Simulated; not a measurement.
A distorted cell of YN (rock salt):

```
YN
1.0
    0.00000     2.42807     2.42807
    2.42807     0.00000     2.42807
    2.42807     2.42807     0.00000
N Y
1 1
Direct
  0.00000   0.00000   0.00000
  0.40116   0.54942   0.59884
```

Method: PBEsol (plane waves to 420 eV, PAW, scalar-relativistic). k mesh 9×9×9 (Γ-centred), Fermi-Dirac smearing 0.05 eV. Energies are smeared free energies. Compression counts positive. YN is run without spin polarisation. YN was relaxed with its symmetry unable to fall.

Problem. Predict the force on every atom, in eV/Å.

Solution. 
```csv
atom,Fx,Fy,Fz
N1,2.483,0.000,-0.234
Y2,-2.483,0.000,0.234
```

Problem. Give the stress tensor in GPa and the pressure.

Solution. 
```
   25.5      0.0      1.7
    0.0     -2.3      0.0
    1.7      0.0      0.7
```
The pressure, a third of the trace, is 7.9 GPa.

Problem. In it atom 2 sits (0.360, 0.000, -0.120) Å away from its relaxed site. What is its energy relative to the relaxed cell?

Solution. 321 meV/cell.

(For displaced atoms, the force is minus the slope of the energy, and its curvature is a force constant, which sets phonon frequencies.)
